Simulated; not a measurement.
With the unnamed program at the PBE level (PAW), ZrO$_{2}$ in the tetragonal phase (P4_2/nmc; Zr on 2a, O on 4d) relaxes to a = 3.621 Å, c = 5.283 Å. Against the elements it lies at -3.37 eV/atom, with no fitted shifts.

It is gapped at this level: 4.03 eV (indirect). The valence maximum lies on the M–Γ line, 54 % of the way from M and the conduction minimum at Γ. HSE06 on the same cell gives 5.68 eV. Gap from PBE with spin–orbit coupling: 4.04 eV. Electrons at the band edge weigh 0.61, 0.61, 2.3 mₑ (principal values). The hole mass is 0.72, 2.1, 8.4 mₑ (principal values).

The bulk modulus is 153 GPa. Bader charges are Zr +2.61, O -1.30 e.

This is a known high-temperature phase of the composition, computed here at zero pressure and temperature. The cell was relaxed with PBE under the symmetry of its start; its stability against distortions is not shown here. No spin polarisation was allowed. The references are the lowest solids computed at this level, not always the standard phases (solids in place of the gases). Scalar-relativistic: spin–orbit coupling is off unless named, which matters more the heavier the elements.

Potentials: the later of the program's two PAW sets.
